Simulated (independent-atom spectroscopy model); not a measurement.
## X-ray reflectivity of La / MgO

Calculated: specular X-ray reflectivity by Parratt recursion with Névot-Croce roughness and Henke factors; no beam divergence or background; θ is the grazing angle of incidence, not 2θ. Photon energy 17479.3 eV; layers from the top.

```
layer  density (g/cm³)  thickness (nm)  roughness of its top (nm)
   La              5.7            26.9                       0.32
  MgO             3.58       substrate                       0.33
```

(θ (°), log₁₀ R): (0.070, -0.02), (0.090, -0.03), (0.110, -0.05), (0.130, -0.09), (0.150, -0.39), (0.170, -1.11), (0.190, -1.21), (0.210, -1.84), (0.230, -1.71), (0.250, -1.92), (0.270, -2.40), (0.290, -2.24), (0.310, -2.32), (0.330, -2.76), (0.350, -2.75), (0.370, -2.64), (0.390, -2.93), (0.410, -3.23), (0.430, -3.01), (0.450, -3.07), (0.470, -3.47), (0.490, -3.46), (0.510, -3.29), (0.530, -3.50), (0.550, -3.85), (0.570, -3.64), (0.590, -3.59), (0.610, -3.91), (0.630, -4.07), (0.650, -3.84), (0.670, -3.91), (0.690, -4.28), (0.710, -4.23), (0.730, -4.05), (0.750, -4.23), (0.770, -4.57), (0.790, -4.37), (0.810, -4.28), (0.830, -4.55), (0.850, -4.77)

The reflectivity stays below one half from 0.15° on. Away from its ends the grid shows 9 minima deeper than 0.02 in log₁₀ R, and log₁₀ R is -4.8 at 0.85°. Above the critical angle this step would barely resolve the fastest fringes.
